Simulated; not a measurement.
## A decomposition energy, worked out: Cs4Au

Computed with DFT PBE, scalar-relativistic, plane waves, PAW. Settings: cutoff 420 eV, Γ-centred meshes spaced at most about 0.3 Å⁻¹, and about 0.25 Å⁻¹ or finer for metals (2π included), Gaussian smearing. No spin polarisation.

The zero of energy is the elements' standard structures at the same level; no fitted shifts are applied.

Temperature and zero-point effects are left out. Spin–orbit coupling, which can matter for Au, is left out.

A trial structure of Cs4Au (reached from: Hg4Pt type (Im-3m); relaxed: space group Im-3m (No. 229), a = 9.209 Å) has a formation energy of -0.077 eV/atom. At its composition the lowest mixture among the elements and 1 reference phase computed alike (others may be missing) consists of these:

| phase | source | ΔE_f (eV/atom) |
| --- | --- | --- |
| Cs (solid) | element | -0.003 |
| CsAu (Pm-3m) | COD | -0.321 |

The lowest database cell of Cs (-0.003) lies slightly below the reference, hence the non-zero entry.

Q: Write the balanced decomposition and find its energy per atom, per formula unit and per mole of formula units.

A: Balancing Cs and Au gives Cs4Au → 3 Cs + CsAu. The left side holds 5 atoms, and the products take 3/5 (Cs) and 2/5 (CsAu) of them. The mixture therefore lies at 3/5 × (-0.003) + 2/5 × (-0.321) = -0.130 eV/atom. The reaction energy is -0.130 − (-0.077) = -0.053 eV/atom. Times 5 atoms that is -0.265 eV per Cs4Au, and times 96.485 it is -26 kJ per mole of Cs4Au. Decomposition is downhill, so the trial structure is unstable against this mixture.
